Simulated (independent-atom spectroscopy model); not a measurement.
# X-ray reflectivity of MoS₂ / NiO / Co / HfO₂ / Si

Model calculation of the specular X-ray reflectivity by Parratt recursion with Névot-Croce roughness and Henke factors; no beam divergence or background; θ is the grazing angle of incidence, not 2θ. Photon energy 8047.8 eV; layers from the top.

| layer | density (g/cm³) | thickness (nm) | roughness of its top (nm) |
| --- | --- | --- | --- |
| MoS₂ | 4.91 | 9.52 | 0.34 |
| NiO | 5.94 | 46.6 | 0.74 |
| Co | 8.77 | 7.73 | 0.79 |
| HfO₂ | 9.03 | 8.8 | 0.75 |
| Si | 2.33 | substrate | 0.5 |

(θ (°), log₁₀ R): (0.060, -0.01), (0.070, -0.01), (0.080, -0.01), (0.090, -0.01), (0.100, -0.01), (0.110, -0.02), (0.120, -0.02), (0.130, -0.02), (0.140, -0.02), (0.150, -0.02), (0.160, -0.03), (0.170, -0.03), (0.180, -0.03), (0.190, -0.03), (0.200, -0.04), (0.210, -0.04), (0.220, -0.04), (0.230, -0.05), (0.240, -0.05), (0.250, -0.06), (0.260, -0.06), (0.270, -0.07), (0.280, -0.08), (0.290, -0.09), (0.300, -0.10), (0.310, -0.12), (0.320, -0.16), (0.330, -0.27), (0.340, -1.32), (0.350, -0.57), (0.360, -1.79), (0.370, -0.59), (0.380, -0.79), (0.390, -1.85), (0.400, -0.92), (0.410, -0.84), (0.420, -1.32), (0.430, -2.75), (0.440, -1.57), (0.450, -1.43), (0.460, -1.42), (0.470, -1.35), (0.480, -1.51), (0.490, -2.33), (0.500, -2.08), (0.510, -1.36), (0.520, -1.20), (0.530, -1.35), (0.540, -1.98), (0.550, -2.87), (0.560, -1.69), (0.570, -1.44), (0.580, -1.52), (0.590, -1.93), (0.600, -3.18), (0.610, -2.43), (0.620, -2.00), (0.630, -2.01), (0.640, -2.32), (0.650, -2.67)

The reflectivity stays below one half from 0.34° on. Away from its ends the grid shows 7 minima deeper than 0.02 in log₁₀ R, and log₁₀ R is -2.7 at 0.65°.
